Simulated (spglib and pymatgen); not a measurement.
# Cu₃Pt in Pm-3m

Space group Pm-3m (No. 221); a = b = c = 3.6831 Å, α = β = γ = 90.00°

```tsv
atom	site	symmetry	x	y	z
Cu	3c	4/mm.m	0.0000	0.5000	0.5000
Pt	1a	m-3m	0.0000	0.0000	0.0000
```

Do the factor-group analysis of the Γ-point phonons.

Point group m-3m, 4 atoms in the primitive cell, 12 modes. Γ = 3T1u + T2u. Acoustic: T1u. IR active: 2T1u. Raman active: none. Silent: T2u. (Labels as in phonopy's character tables, standard setting.)

Can this crystal be polar, piezoelectric or chiral, and how many independent tensor components has it?


| Property | Result |
|---|---|
| Point group | m-3m |
| Centre of inversion | yes |
| Chiral (Sohncke) group | no |
| Spontaneous polarisation | forbidden |
| Dielectric tensor | 1 independent; non-zero ε11, ε22, ε33 |
| Piezoelectric tensor | all zero |
| Elastic tensor | 3 independent; non-zero C11, C12, C13, C22, C23, C33, C44, C55, C66 |

(Cartesian frame: a along x, b in the xy plane; Voigt indices.)

Coordinates from mp-12086 of the Materials Project (computed, not measured). (spglib and pymatgen; tolerance 0.01 Å.)
